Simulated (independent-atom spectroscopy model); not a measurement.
## X-ray reflectivity of Zr / Al₂O₃

Model calculation of the specular X-ray reflectivity by Parratt recursion with Névot-Croce roughness and Henke factors; no beam divergence or background; θ is the grazing angle of incidence, not 2θ. Photon energy 6930.3 eV; layers from the top.

```csv
layer,density (g/cm³),thickness (nm),roughness of its top (nm)
Zr,5.76,5.41,0.85
Al₂O₃,3.95,substrate,0.66
```

(θ (°), log₁₀ R): (0.100, -0.02), (0.150, -0.03), (0.200, -0.04), (0.250, -0.06), (0.300, -0.09), (0.350, -0.48), (0.400, -0.84), (0.450, -1.09), (0.500, -1.31), (0.550, -1.52), (0.600, -1.72), (0.650, -1.92), (0.700, -2.13), (0.750, -2.35), (0.800, -2.58), (0.850, -2.82), (0.900, -3.06), (0.950, -3.31), (1.000, -3.53), (1.050, -3.71), (1.100, -3.82), (1.150, -3.87), (1.200, -3.90), (1.250, -3.93), (1.300, -3.97), (1.350, -4.03), (1.400, -4.11), (1.450, -4.20), (1.500, -4.31), (1.550, -4.45), (1.600, -4.60), (1.650, -4.78), (1.700, -4.98), (1.750, -5.22), (1.800, -5.49), (1.850, -5.79), (1.900, -6.13), (1.950, -6.42), (2.000, -6.54), (2.050, -6.48), (2.100, -6.40), (2.150, -6.34), (2.200, -6.32), (2.250, -6.34), (2.300, -6.39), (2.350, -6.47), (2.400, -6.58), (2.450, -6.70), (2.500, -6.86), (2.550, -7.04)

The reflectivity stays below one half from 0.35° on. Away from its ends the grid shows 1 minimum deeper than 0.02 in log₁₀ R, and log₁₀ R is -7.0 at 2.55°.
